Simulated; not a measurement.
# Ga2Pt: strain energy, fitted

Ga2Pt, Fm-3m, a = 6.008 Å. The structure is a COD entry; whether it is the stable form wasn't checked. The program: PBE, PAW, 420 eV, Γ-centred 8×8×6 mesh on 6 atoms, Gaussian smearing 0.10 eV; no spin polarisation. Series: shear of c along a, cell held, atoms relaxed; x is the strain in per cent (engineering shear). The axes a, b, c are those of the computed cell (4.248, 4.248, 6.008 Å), along [1 1 0], [-1 1 0], [0 0 1] of the cell named above. y is the free energy over the unstrained cell, V0 = 18.074 Å³/atom. Symmetry makes y even in x.

```
x (%) y (meV/atom)
  0.0          0.00
  1.0          0.14
  2.0          0.56
  3.0          1.30
  4.0          2.45
  6.0             ?
```

Fit y = c2 x² + c4 x⁴ to the other rows, turn c2 into a modulus, and predict the missing energy.

Least squares on the rows shown. y = 0.1344 x² + 0.001168 x⁴. In eV per unit strain² c2 is 1.344; this is the shear stiffness (E = ½ C V0 γ²): 2 × 1.344 × 160.2 / (18.074) = 24 GPa. At x = 6.0 the fit asked for gives 6.35 meV/atom. The run gave 5.87 meV/atom, so the fit is 0.48 meV/atom too high, 8.2 % of the span of the series, against an rms of 0.004 meV/atom on the fitted rows. The row lies outside the fitted range. With a term in x⁶ added, a fit to the same known rows predicts 7.05 meV/atom, further off still.

Spin–orbit coupling is left out, which can shift energies with elements as heavy as these.

Wall times with 6 atoms in the input, where recorded: PBE single point, 23 s; PBE relaxation (5 runs), 2.2 to 2.8 min each. They ran on one thread (processor not recorded). Launch command: `dft run input.yaml --threads 1 --pin off --max-ram 1331MiB --backend cpu --events-out ev --progress --plain --runs-dir out`. Each time covers all that its run computed. The program was a development build.
